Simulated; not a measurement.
Hf3N4:
```
Hf3N4
1.0
   -3.35401     3.35401     3.35401
    3.35401    -3.35401     3.35401
    3.35401     3.35401    -3.35401
Hf N
6 8
Cartesian
  2.51551   0.00000   1.67701
  0.83850   0.00000   5.03102
  1.67701   2.51551   0.00000
  5.03102   0.83850   0.00000
  0.00000   1.67701   2.51551
  0.00000   5.03102   0.83850
  0.43496   0.43496   0.43496
 -0.43496   2.91906   0.43496
  2.91906   0.43496  -0.43496
  0.43496  -0.43496   2.91906
  2.11196   2.11196   2.11196
  1.24205   4.59606  -1.24205
 -1.24205   1.24205   4.59606
  4.59606  -1.24205   1.24205
```

Relaxed with r²SCAN. Special points in fractions of this cell's reciprocal vectors: Γ (0.000, 0.000, 0.000); H (0.500, -0.500, 0.500); N (0.000, 0.000, 0.500); P (0.250, 0.250, 0.250).

Q: List the band energies nearest the valence-band maximum at these points for r²SCAN with spin–orbit coupling in a plane-wave PAW code.

A: In eV from the valence-band maximum; about four levels below and three above (degenerate sets whole), none deeper than 8.9 eV; points with the same levels are listed once.

```tsv
k	below	above
Γ	0.00 0.00 0.00 0.00	1.25 1.25 1.25 1.25
H	-0.66 -0.66 -0.66 -0.66 -0.66 -0.66 -0.66 -0.66	3.98 3.98 3.98 3.98
N	-0.97 -0.97 -0.93 -0.93	2.74 2.74 2.85 2.85
P	-1.57 -1.57 -1.57 -1.45	2.96 3.01 3.01 3.01
```

Space group I-43d. Symmetry was held in the r²SCAN relaxation. The run is not spin-polarised.

Potentials: the later of the program's two PAW sets.
